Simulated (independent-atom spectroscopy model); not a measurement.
X-ray reflectivity of Ag / SiO₂ / SrTiO₃

Calculated: specular X-ray reflectivity by Parratt recursion with Névot-Croce roughness and Henke factors; no beam divergence or background; θ is the grazing angle of incidence, not 2θ. Photon energy 8047.8 eV; layers from the top.

| layer | density (g/cm³) | thickness (nm) | roughness of its top (nm) |
| --- | --- | --- | --- |
| Ag | 9.86 | 34.9 | 0.6 |
| SiO₂ | 2.15 | 34.8 | 0.38 |
| SrTiO₃ | 5.12 | substrate | 0.71 |

| θ (°) | log₁₀ R |
| --- | --- |
| 0.06 | -0.01 |
| 0.07 | -0.01 |
| 0.08 | -0.02 |
| 0.09 | -0.02 |
| 0.1 | -0.02 |
| 0.11 | -0.02 |
| 0.12 | -0.02 |
| 0.13 | -0.03 |
| 0.14 | -0.03 |
| 0.15 | -0.03 |
| 0.16 | -0.03 |
| 0.17 | -0.04 |
| 0.18 | -0.04 |
| 0.19 | -0.04 |
| 0.2 | -0.04 |
| 0.21 | -0.05 |
| 0.22 | -0.05 |
| 0.23 | -0.05 |
| 0.24 | -0.05 |
| 0.25 | -0.06 |
| 0.26 | -0.06 |
| 0.27 | -0.07 |
| 0.28 | -0.07 |
| 0.29 | -0.07 |
| 0.3 | -0.08 |
| 0.31 | -0.09 |
| 0.32 | -0.09 |
| 0.33 | -0.10 |
| 0.34 | -0.11 |
| 0.35 | -0.12 |
| 0.36 | -0.13 |
| 0.37 | -0.14 |
| 0.38 | -0.16 |
| 0.39 | -0.18 |
| 0.4 | -0.21 |
| 0.41 | -0.25 |
| 0.42 | -0.31 |
| 0.43 | -0.42 |
| 0.44 | -0.55 |
| 0.45 | -0.64 |
| 0.46 | -0.68 |
| 0.47 | -0.74 |
| 0.48 | -0.90 |
| 0.49 | -1.14 |
| 0.5 | -1.21 |
| 0.51 | -1.09 |
| 0.52 | -1.04 |
| 0.53 | -1.09 |
| 0.54 | -1.20 |
| 0.55 | -1.34 |
| 0.56 | -1.50 |
| 0.57 | -1.71 |
| 0.58 | -1.78 |
| 0.59 | -1.60 |
| 0.6 | -1.41 |
| 0.61 | -1.35 |
| 0.62 | -1.41 |
| 0.63 | -1.59 |
| 0.64 | -1.85 |
| 0.65 | -2.08 |

The reflectivity stays below one half from 0.42° on. Away from its ends the grid shows 2 minima deeper than 0.02 in log₁₀ R, and log₁₀ R is -2.1 at 0.65°.
